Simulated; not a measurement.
# Ti₃Ag: distorted cells

Method: DFT PBEsol, scalar-relativistic, plane waves, PAW.

Cutoff 420 eV; k points 10×10×10 on the computed 4-atom cell (Γ-centred); Gaussian smearing, width 0.10 eV; no spin polarisation.

Reference cell:

```xyz
4
Lattice="4.1870 0.0000 0.0000 0.0000 4.1870 0.0000 0.0000 0.0000 3.9500" Properties=species:S:1:pos:R:3 pbc="T T T"
Ti    0.0000    2.0935    1.9750
Ti    2.0935    0.0000    1.9750
Ti    2.0935    2.0935    0.0000
Ag    0.0000    0.0000    0.0000
```

Each variant moves atoms of this cell by the vectors given, if any (Å), and then applies a symmetric strain (tensor components, Cartesian axes). The reference cell isn't relaxed at this level. Energies are per atom at zero smearing, counted from the lowest variant. Pressure is positive in compression.

1. no strain; moves: Ti3 (0.225, 0.000, 0.000)
2. strain (xx yy zz yz xz xy, %) -1.61 -1.61 7.39 0.00 0.00 0.00
3. strain (xx yy zz yz xz xy, %) 1.03 1.03 -0.47 0.00 0.00 0.00
4. strain (xx yy zz yz xz xy, %) -1.91 -1.91 -3.41 -0.18 0.18 0.30; moves: Ti1 (0.090, 0.101, -0.133); Ti2 (0.101, 0.090, 0.133); Ti3 (-0.283, -0.283, 0.000); Ag4 (0.093, 0.093, 0.000)

| variant | ΔE (meV/atom) | P (GPa) | largest force (eV/Å) | space group |
| --- | --- | --- | --- | --- |
| 1 | 13.8 | -5.10 | 1.05 | Pmm2 |
| 2 | 15.0 | -9.41 | 0.00 | P4/mmm |
| 3 | 0.0 | -7.38 | 0.00 | P4/mmm |
| 4 | 213.2 | 8.26 | 3.73 | C2 |

Run times: 4 timed runs behind this (PBEsol single point; inputs of 4 atoms) took 13 to 54 s of wall time each, on one thread (processor not recorded). The program was a development build.
